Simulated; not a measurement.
In the unnamed program at the r²SCAN+D4 level (PAW), TlI in the CsCl type structure (Pm-3m) relaxes to a = 4.245 Å. Tl has 8 nearest neighbours from 3.68 Å (cubic); I has 8 nearest neighbours from 3.68 Å (cubic). Against the elements it lies at -0.75 eV/atom, with no fitted shifts.

It is gapped at this level: 2.07 eV (indirect). The valence maximum lies on the Γ–R line, 34 % of the way from Γ and the conduction minimum at R. The screened hybrid HSE06 puts the gap at 2.38 eV. Gap from r²SCAN+D4 with spin–orbit coupling: 1.20 eV. The hole mass is 0.27, 1.5, 1.5 mₑ (principal values).

Bader charges are Tl +0.62, I -0.62 e.

The first step of the workflow began from a Materials Project structure, measured or hypothetical; the Crystallography Open Database files this formula in space group No. 221, but the cells were not matched. Its standing as an ambient phase is unchecked. The cell was relaxed with r²SCAN+D4 under the symmetry of its start; its stability against distortions is not shown here. The references are the lowest solids computed at this level, not always the standard phases. Scalar-relativistic: spin–orbit coupling is off unless named, which matters more the heavier the elements.

Potentials: the later of the program's two PAW sets.
